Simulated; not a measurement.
The relaxed structure here is a generated cell of Ir: the first start was made by a random draw of sites in a space group, and the end was not matched to a known phase here, so it may be hypothetical. Known forms of Ir include space group No. 225.

The end point of a relaxation of Ir. Space group R-3m (No. 166). Level of theory: PBE (plane waves to 420 eV, PAW, scalar-relativistic).

```cif
data_Ir6
_chemical_formula_sum 'Ir6'
_space_group_name_H-M_alt 'R-3m :H'
_space_group_IT_number 166
_space_group_name_Hall '-R 3 2"'
_cell_length_a 2.70448
_cell_length_b 2.70448
_cell_length_c 14.32201
_cell_angle_alpha 90.000
_cell_angle_beta 90.000
_cell_angle_gamma 120.000
loop_
_atom_site_label
_atom_site_type_symbol
_atom_site_symmetry_multiplicity
_atom_site_Wyckoff_symbol
_atom_site_fract_x
_atom_site_fract_y
_atom_site_fract_z
_atom_site_occupancy
Ir1 Ir 6 c 0.00000 0.00000 0.08855 1
```
(The calculation used a cell of 2 atoms; values per cell refer to that cell.)

- Volume per atom: 15.12 Å³
- Density: 21.11 g/cm³
- Band gap: zero (metallic)
- Density of states at the Fermi level: about 0.86 states/eV/atom (0.05 eV Fermi–Dirac broadening, 20×20×20 k-mesh)
- Shortest distances: Ir–Ir 2.54 Å
- k-mesh: 20×20×20

Band energies at high-symmetry points (eV from the Fermi level; labels of this space group; no spin-orbit coupling), from −5 eV up to 0.9 eV:

| point | energies |
|---|---|
| Γ | -3.06 -3.06 -3.04 -3.04 -0.84 -0.29 -0.29 -0.19 -0.19 |
| T | -4.94 -3.30 -3.30 -2.89 -2.88 -2.88 -1.29 -1.29 |
| H2 | -4.59 -4.42 -4.23 -2.52 -2.02 -1.57 -0.51 |
| H0 | -4.59 -4.42 -4.23 -2.52 -2.02 -1.57 -0.51 |
| L | -4.45 -1.77 -1.29 -1.09 -0.89 |
| S0 | -4.83 -4.37 -4.06 -2.33 -2.19 -1.55 -0.67 |
| S2 | -4.83 -4.37 -4.06 -2.33 -2.19 -1.55 -0.67 |
| F | -4.93 -3.02 -2.36 -1.22 |

No spin polarisation in the result.

The disturbed start had no symmetry beyond inversion (P-1), and the relaxation ended in R-3m. Phonons and distortions that need a larger cell were not tested here, so the end is not shown to be a minimum.

It was reached from a disturbed copy of a P6/mmm (No. 191) cell (AFLOW prototype A_hP1_191_a (A_f, as in Sn)), against which it lies -0.40 eV/atom.
